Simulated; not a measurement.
TiZn2O4 in space group Imma (No. 74; Pearson symbol oI28) at seven volumes, r²SCAN in a plane-wave PAW code, shape and atoms relaxed at each. One row is withheld.

| V (Å³/atom) | P (GPa) | gap on the k-mesh (eV) |
|---|---|---|
| 9.814 | 20.59 | 1.80 |
| 10.138 | 12.55 | 1.83 |
| 10.461 | ? | ? |
| 10.785 | 0.00 | 1.88 |
| 11.108 | -4.85 | 1.90 |
| 11.432 | -8.92 | 1.92 |
| 11.755 | -12.32 | 1.93 |

Task: Fit the shown pressures and predict the withheld one.

Result: Third-order Birch–Murnaghan: P = (3/2)B₀(x^(7/2) − x^(5/2))[1 + (3/4)(B′ − 4)(x − 1)] with x = (V₀/V)^(2/3). Least squares on the six rows gives V₀ = 10.785 Å³/atom, B₀ = 175.1 GPa, B′ = 4.68. At V = 10.461, x = 1.0205 and P = 5.74 GPa. The run itself gave 5.75 GPa.

Task: Do the same for the gap.

Result: A parabola in y = ln(V/V₀) gives E_g = 1.88 + (0.7)y + (-1)y² eV; at y = -0.0305 that is 1.86 eV. The run gave 1.85 eV.

The first step of the workflow began from a Materials Project structure, measured or hypothetical; the Crystallography Open Database copy checked does not list it. COD files the formula under space group No. 95. With Ti and Zn taken as one species the cell has the higher symmetry Fd-3m, so it may be an ordered model of a mixed-site phase. Whether it is the stable phase at ambient conditions was not checked. Symmetry was held in the r²SCAN relaxation; whether a distortion lowers the energy is not shown. No spin polarisation was allowed.

Potentials: the later of the program's two PAW sets.
